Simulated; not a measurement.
A starting guess for Ga₂Mo:

```xyz
6
Lattice="0.0000 4.1161 4.5305 2.4269 0.0000 4.5305 2.4269 4.1161 0.0000" Properties=species:S:1:pos:R:3 pbc="T T T"
Ga     1.2134     0.6508     2.2652
Ga     1.2134     3.4653     2.2652
Ga     2.4269     1.4072     4.5305
Ga     2.4269     6.8250     4.5305
Mo     3.6403     6.1742     6.7957
Mo     2.4269     4.1161     4.5305
```

**Question.** What pressure and largest force component does PBEsol in a plane-wave PAW code find here?

**Answer.** -2.1 GPa and 0.27 eV/Å.

**Question.** Cell and atoms are relaxed under the start's symmetry. What changes?

**Answer.** The volume shrinks by 1.1 % and the energy changes by -21 meV/atom; space group Fddd. Structure at the end of this first relaxation, on a 9×9×9 k-mesh:
```xyz
6
Lattice="0.0000 4.1380 4.3834 2.4672 0.0000 4.3834 2.4672 4.1380 0.0000" Properties=species:S:1:pos:R:3 pbc="T T T"
Ga     1.2336     0.6859     2.1917
Ga     1.2336     3.4521     2.1917
Ga     2.4672     1.3831     4.3834
Ga     2.4672     6.8930     4.3834
Mo     3.7008     6.2070     6.5752
Mo     2.4672     4.1380     4.3834
```

The start of the workflow was typed in or built on a structure type; neither database checked (COD, Materials Project) lists it. Its standing as an ambient phase is unchecked. The PBEsol relaxation kept the symmetry of its start; whether a distortion lowers the energy is not shown. The run is not spin-polarised.

Potentials: the earlier of the program's two PAW sets. The files were generated under PBE; for other functionals the program regenerates the frozen cores, and for LDA and PBEsol the local potential too.
